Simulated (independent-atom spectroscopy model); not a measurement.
# Ion backscattering of Ho₅Ir₂

Material: Ho₅Ir₂, density 11.13 g/cm³ (from a DFT-relaxed cell). Calculated for a thin film: kinematic factor at the mean atomic weight, Rutherford cross section in the laboratory frame with L'Ecuyer screening, area = atoms × cross section. Energy loss, isotope splitting and nuclear resonances are left out, resolution is ideal, and atoms about as light as the ion give no peak.

Conditions: 2 MeV ⁴He ions, scattering angle 160°.

| energy (keV) | assignment | relative intensity | kinematic factor | cross section (b/sr) |
| --- | --- | --- | --- | --- |
| 1820 | Ho | 100.0 | 0.9101 | 6.09 |
| 1845 | Ir | 52.7 | 0.9224 | 8.03 |
